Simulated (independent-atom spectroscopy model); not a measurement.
Calculated: specular X-ray reflectivity by Parratt recursion with Névot-Croce roughness and Henke factors; no beam divergence or background; θ is the grazing angle of incidence, not 2θ. Photon energy 8047.8 eV (λ = 1.5406 Å).

Q: A film of WO₃ lies on Al₂O₃ (density 3.95 g/cm³, roughness 0.84 nm). What thickness, density and surface roughness give this curve?

```
θ (°)  log₁₀ R
 0.08    -0.01
 0.11    -0.02
 0.14    -0.03
 0.17    -0.03
  0.2    -0.04
 0.23    -0.05
 0.26    -0.07
 0.29    -0.09
 0.32    -0.15
 0.35    -0.46
 0.38    -0.84
 0.41    -1.05
 0.44    -1.51
 0.47    -1.38
  0.5    -1.59
 0.53    -2.01
 0.56    -1.89
 0.59    -1.89
 0.62    -2.21
 0.65    -2.43
 0.68    -2.27
 0.71    -2.32
 0.74    -2.62
 0.77    -2.78
  0.8    -2.63
 0.83    -2.66
 0.86    -2.92
 0.89    -3.10
 0.92    -2.96
 0.95    -2.95
 0.98    -3.16
 1.01    -3.37
 1.04    -3.28
 1.07    -3.23
  1.1    -3.37
 1.13    -3.59
 1.16    -3.58
 1.19    -3.50
 1.22    -3.57
 1.25    -3.77
```

A: The curve was made with thickness 32.6 nm, density 6.8 g/cm³ and roughness 0.45 nm. In a fit the fringe spacing fixes the thickness, the fringe contrast, and the critical angle where the film's is the higher one, the density, and the decay at high angle the roughness. Three successive clear minima on this grid, from 0.89° to 1.13°, give λ/(2Δsin θ) ≈ 37 nm without a refraction correction.
